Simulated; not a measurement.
**Ag started on an Al site in zincblende AlP, 64 atoms, charge −2**

The calculation used an electronic-structure code, DFT, PBEsol, PAW, plane waves.

Command:

```sh
dft run in.yaml --threads 2 --pin off --max-ram 19000MiB --runs-dir r --events-out ev --progress --plain --backend cuda --devices 0, --max-vram 18GiB
```

The input less its lattice and atoms:

```yaml
crystal:
  symmetry: { detect: false }
kpoints:
  mp_grid: { grid: [1, 1, 1], shift: [0.25, 0.25, 0.25] }
hamiltonian:
  xc: pbesol
total_charge: -2
scf:
  occupations: { method: fermi_dirac, width: 0.01 }
relax:
  f_tol: 0.03
  max_steps: 80
  escape_saddle: false
  adjacent_minimum: "off"
output:
  forces: true
  eigenvalues: true
  populations: true
  charged_corrections: { epsilon: 9.8 }
  write_density: true
  write_potential: true
  elf: true
  volumetric_format: npy
```

Start:

```
Al Ag P
1.0
    10.94000    0.00000    0.00000
     0.00000   10.94000    0.00000
     0.00000    0.00000   10.94000
Al Ag P
31 1 32
Direct
  0.00571 0.00212 0.00071
  0.99878 0.99806 0.49932
  0.00084 0.50068 0.99802
  0.99867 0.49996 0.49926
  0.50025 0.00043 0.99913
  0.50215 0.00088 0.50001
  0.50127 0.50055 0.00278
  0.25211 0.25301 0.99837
  0.24683 0.24838 0.49832
  0.25064 0.75179 0.00176
  0.24753 0.74856 0.50055
  0.74817 0.24851 0.00098
  0.74827 0.24995 0.50062
  0.74940 0.75223 0.00065
  0.75281 0.74608 0.50081
  0.24910 0.99968 0.25030
  0.25252 0.00010 0.75164
  0.24857 0.50046 0.24939
  0.25032 0.50074 0.74788
  0.74917 0.99752 0.25183
  0.75046 0.00262 0.74934
  0.74878 0.49663 0.25025
  0.75295 0.50133 0.74894
  0.99812 0.25122 0.24866
  0.00259 0.24995 0.75068
  0.00358 0.74847 0.24927
  0.99962 0.75147 0.75086
  0.50034 0.24792 0.25124
  0.49817 0.24757 0.74976
  0.50227 0.74860 0.24770
  0.50169 0.75039 0.75160
  0.50040 0.49813 0.50150
  0.12494 0.12424 0.12516
  0.12223 0.12052 0.62464
  0.12435 0.62738 0.12598
  0.12666 0.62338 0.62665
  0.62485 0.12670 0.12284
  0.62611 0.12506 0.62539
  0.62470 0.62601 0.12587
  0.62621 0.62353 0.62662
  0.37180 0.37520 0.12517
  0.37510 0.37528 0.62629
  0.37403 0.87498 0.12749
  0.37425 0.87487 0.62634
  0.87688 0.37318 0.12652
  0.87599 0.37496 0.62506
  0.87604 0.87290 0.12400
  0.87481 0.87581 0.62489
  0.37445 0.12647 0.37661
  0.37733 0.12481 0.87192
  0.37036 0.62413 0.37718
  0.37612 0.62468 0.87473
  0.87525 0.12521 0.37641
  0.87661 0.12641 0.87483
  0.87690 0.62193 0.37463
  0.87639 0.62606 0.87589
  0.12134 0.37189 0.37031
  0.12233 0.37511 0.87411
  0.12792 0.87626 0.37421
  0.12727 0.87450 0.87392
  0.62893 0.37454 0.37574
  0.62251 0.37478 0.87445
  0.62705 0.87517 0.37740
  0.62449 0.87531 0.87330
```

Steps:

| step | energy less the first (eV) | largest force component (eV/Å) |
| --- | --- | --- |
| start | 0.000 | 0.996 |
| 1 | -0.593 | 0.264 |
| 2 | -0.643 | 0.044 |
| 3 | -0.645 | 0.025 |

A structure on the way, about -0.64 eV from the start:

```
Al Ag P
1.0
    10.94000    0.00000    0.00000
     0.00000   10.94000    0.00000
     0.00000    0.00000   10.94000
Al Ag P
31 1 32
Direct
  0.00066 0.00036 0.00027
  0.00003 0.99992 0.50088
  0.00014 0.50050 0.99947
  0.99985 0.49969 0.50000
  0.50109 0.99972 0.00005
  0.50040 0.99942 0.50022
  0.50059 0.49976 0.99966
  0.25106 0.25095 0.00085
  0.25146 0.25090 0.50392
  0.25086 0.74951 0.99993
  0.25091 0.74876 0.49599
  0.74952 0.24995 0.00005
  0.74882 0.25054 0.49628
  0.74973 0.74957 0.00005
  0.74865 0.74813 0.50338
  0.25090 0.00016 0.25092
  0.25067 0.99937 0.74946
  0.25165 0.50357 0.25154
  0.25102 0.49647 0.74834
  0.74998 0.99920 0.25109
  0.74964 0.99965 0.74913
  0.74946 0.49582 0.25088
  0.74868 0.50298 0.74818
  0.00063 0.25095 0.25077
  0.00021 0.25030 0.75001
  0.00039 0.74920 0.25007
  0.99990 0.74920 0.74957
  0.50401 0.25073 0.25152
  0.49601 0.25040 0.74952
  0.49629 0.74803 0.25066
  0.50356 0.74842 0.74893
  0.50076 0.49953 0.50136
  0.12566 0.12532 0.12548
  0.12418 0.12381 0.62539
  0.12432 0.62479 0.12396
  0.12596 0.62504 0.62494
  0.62564 0.12356 0.12440
  0.62508 0.12571 0.62527
  0.62548 0.62484 0.12584
  0.62817 0.62801 0.62824
  0.37588 0.37519 0.12634
  0.37165 0.37103 0.62869
  0.37552 0.87630 0.12409
  0.37511 0.87388 0.62495
  0.87683 0.37497 0.12373
  0.87449 0.37451 0.62497
  0.87532 0.87481 0.12493
  0.87583 0.87539 0.62465
  0.37566 0.12590 0.37563
  0.37509 0.12348 0.87681
  0.37216 0.62809 0.37199
  0.37508 0.62456 0.87429
  0.87662 0.12385 0.37528
  0.87500 0.12464 0.87494
  0.87460 0.62476 0.37488
  0.87559 0.62456 0.87569
  0.12648 0.37512 0.37552
  0.12443 0.37515 0.87641
  0.12405 0.87643 0.37515
  0.12506 0.87458 0.87500
  0.62865 0.37152 0.37151
  0.62523 0.37453 0.87421
  0.62492 0.87366 0.37486
  0.62504 0.87562 0.87571
```

End:

```xyz
64
Lattice="10.9400 0.0000 0.0000 0.0000 10.9400 0.0000 0.0000 0.0000 10.9400" Properties=species:S:1:pos:R:3 pbc="T T T"
Al    0.0024   10.9383    0.0004
Al    0.0016   10.9372    5.4776
Al    0.0017    5.4746   10.9392
Al    0.0014    5.4670    5.4704
Al    5.4797   10.9366    0.0008
Al    5.4727   10.9358    5.4710
Al    5.4733    5.4671   10.9389
Al    2.7460    2.7421    0.0069
Al    2.7520    2.7459    5.5113
Al    2.7430    8.1969   10.9395
Al    2.7476    8.1910    5.4280
Al    8.2016    2.7370   10.9399
Al    8.1941    2.7429    5.4286
Al    8.1994    8.1947   10.9381
Al    8.1913    8.1870    5.5041
Al    2.7465    0.0021    2.7444
Al    2.7423   10.9352    8.1997
Al    2.7534    5.5078    2.7517
Al    2.7475    5.4272    8.1920
Al    8.2030   10.9351    2.7419
Al    8.1994   10.9343    8.1958
Al    8.1964    5.4260    2.7449
Al    8.1915    5.5009    8.1890
Al    0.0072    2.7412    2.7443
Al    0.0010    2.7384    8.2015
Al    0.0015    8.1960    2.7401
Al   10.9390    8.1936    8.1979
Al    5.5131    2.7469    2.7506
Al    5.4294    2.7411    8.1959
Al    5.4296    8.1882    2.7458
Al    5.5067    8.1871    8.1916
Ag    5.4844    5.4742    5.4871
P     1.3736    1.3689    1.3719
P     1.3593    1.3546    6.8403
P     1.3608    6.8351    1.3583
P     1.3804    6.8358    6.8375
P     6.8417    1.3541    1.3592
P     6.8393    1.3763    6.8383
P     6.8403    6.8352    1.3786
P     6.8789    6.8748    6.8775
P     4.1108    4.1046    1.3821
P     4.0680    4.0617    6.8762
P     4.1069    9.5849    1.3575
P     4.1039    9.5607    6.8369
P     9.5910    4.1015    1.3563
P     9.5661    4.0985    6.8363
P     9.5734    9.5675    1.3679
P     9.5828    9.5771    6.8337
P     4.1097    1.3780    4.1076
P     4.1052    1.3528    9.5910
P     4.0709    6.8700    4.0701
P     4.1037    6.8331    9.5645
P     9.5902    1.3541    4.1051
P     9.5720    1.3644    9.5703
P     9.5659    6.8333    4.1017
P     9.5818    6.8308    9.5808
P     1.3841    4.1043    4.1083
P     1.3598    4.1028    9.5888
P     1.3585    9.5857    4.1042
P     1.3691    9.5669    9.5707
P     6.8766    4.0654    4.0664
P     6.8387    4.0979    9.5640
P     6.8379    9.5603    4.1012
P     6.8367    9.5786    9.5811
```

The calculation finished and met its thresholds.

Time: 6.6 s of wall time on one NVIDIA H100 with 2 processor threads, on a host shared with other runs; peak host memory 1.4 GiB.

Task: How much energy did the relaxation gain, and which atom moved most?

Result: 0.65 eV in 3 steps, from a start with small random displacements; atom 57 (P) moved 0.09 Å, the median atom 0.03 Å (drift of the whole cell removed).

The one k point has no symmetry partners, which can distort the end along one axis.
